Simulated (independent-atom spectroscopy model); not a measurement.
Calculated for a thin film: kinematic factor at the mean atomic weight, Rutherford cross section in the laboratory frame with L'Ecuyer screening, area = atoms × cross section. Energy loss, isotope splitting and nuclear resonances are left out, resolution is ideal, and atoms about as light as the ion give no peak. Conditions: 2 MeV ⁴He ions, scattering angle 120°.

**Question.** Which composition gives this spectrum?

```
energy (keV)  relative intensity
        1300                 6.0
        1631                22.5
        1834               100.0
```

In this model the signal per atom, relative to the largest, is 0.0595 for the peak at 1300, 0.225 for the peak at 1631, 1.00 for the peak at 1834.

A. LaCoSi
B. LaCo₉Si₄
C. LaCoSi₃
D. LaCoSi₂

**Answer.** A. Assignments: 1300 Si, 1631 Co, 1834 La. Intensity over signal per atom gives Si 6.0/0.0595 ≈ 100, Co 22.5/0.225 ≈ 100, La 100.0/1.00 ≈ 100, in the ratio 1 : 1 : 1.
